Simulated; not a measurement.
# ZrRh3: stiffness from a series of strains

```
CELL_PARAMETERS angstrom
3.92000 0.00000 0.00000
0.00000 3.92000 0.00000
0.00000 0.00000 3.92000
ATOMIC_POSITIONS crystal
Zr 0.00000 0.00000 0.00000
Rh 0.00000 0.50000 0.50000
Rh 0.50000 0.00000 0.50000
Rh 0.50000 0.50000 0.00000
```

Atoms are numbered in the order listed.

The geometry is COD entry 1539035, unchecked; take it as a test cell.

Spin polarisation is left out, and whether a magnetic state lies lower isn't shown here.

Computed with DFT, PBEsol, all-electron LAPW, scalar-relativistic.

Numerical set-up: a Γ-centred 9×9×9 k mesh, Fermi–Dirac smearing of 0.08 eV, basis error target 0.5 meV/atom, no spin polarisation.

The strain is applied along the Cartesian axes of the cell as listed (the other components stay zero). Fractional coordinates are held (clamped ions).

σ is the change of stress from the unstrained cell, whose pressure is -2.65 GPa (positive in compression); in σ tension is positive, so slopes are stress–strain coefficients at that pressure. In a metal the k mesh adds noise.

Only quantities that a quadratic follows smoothly over the whole series are listed; rougher ones are left out.

| εzz | σzz (GPa) | σxx (GPa) |
| --- | --- | --- |
| -0.0200 | -7.04 | -3.70 |
| 0.0000 | 0.00 | 0.00 |
| 0.0100 | 3.20 | 1.66 |
| 0.0200 | 6.21 | 3.21 |

(1) Fit the series and read off the stiffness at zero strain.

(2) One run, at εzz = -0.0100, is withheld. Predict its row.

Results:

(1) Least-squares fits y = p0 + p1 x + p2 x² to the rows give σzz (GPa): p1 = 331, p2 = -1000; σxx (GPa): p1 = 173, p2 = -610. So C11 = 331 GPa and C12 = 173 GPa, which gives B = (C11 + 2 C12)/3 = 226 GPa.

(2) The fits give -3.42, -1.79; the run gave -3.41, -1.78.

Timing: 5 timed runs behind this (inputs of 4 atoms) needed 2.1 to 2.3 min of wall time each (median 2.1 min), on one thread of Arm Neoverse V1 or Arm Neoverse V2. Launch command: `dft run input.yaml --threads 1 --pin off --max-ram 4096MiB --backend cpu --events-out ev --progress --plain --runs-dir out`. The hosts were shared, so the times are rough. The program was a development build.
